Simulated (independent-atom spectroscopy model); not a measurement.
X-ray reflectivity of MgF₂ / SiO₂

Model calculation of the specular X-ray reflectivity by Parratt recursion with Névot-Croce roughness and Henke factors; no beam divergence or background; θ is the grazing angle of incidence, not 2θ. Photon energy 6930.3 eV; layers from the top.

| layer | density (g/cm³) | thickness (nm) | roughness of its top (nm) |
| --- | --- | --- | --- |
| MgF₂ | 3.11 | 2.67 | 0.8 |
| SiO₂ | 2.2 | substrate | 0.89 |

```csv
θ (°),log₁₀ R
0.1,-0.01
0.15,-0.01
0.2,-0.02
0.25,-0.11
0.3,-0.98
0.35,-1.36
0.4,-1.64
0.45,-1.87
0.5,-2.06
0.55,-2.24
0.6,-2.39
0.65,-2.54
0.7,-2.69
0.75,-2.83
0.8,-2.96
0.85,-3.10
0.9,-3.23
0.95,-3.37
1,-3.50
1.05,-3.64
1.1,-3.77
1.15,-3.91
1.2,-4.05
1.25,-4.20
1.3,-4.34
1.35,-4.49
1.4,-4.64
1.45,-4.79
1.5,-4.94
1.55,-5.10
1.6,-5.25
1.65,-5.40
1.7,-5.55
1.75,-5.69
1.8,-5.84
1.85,-5.97
1.9,-6.10
1.95,-6.22
2,-6.34
2.05,-6.46
```

The reflectivity stays below one half from 0.3° on. Away from its ends the grid shows no minima deeper than 0.02 in log₁₀ R, and log₁₀ R is -6.5 at 2.05°.
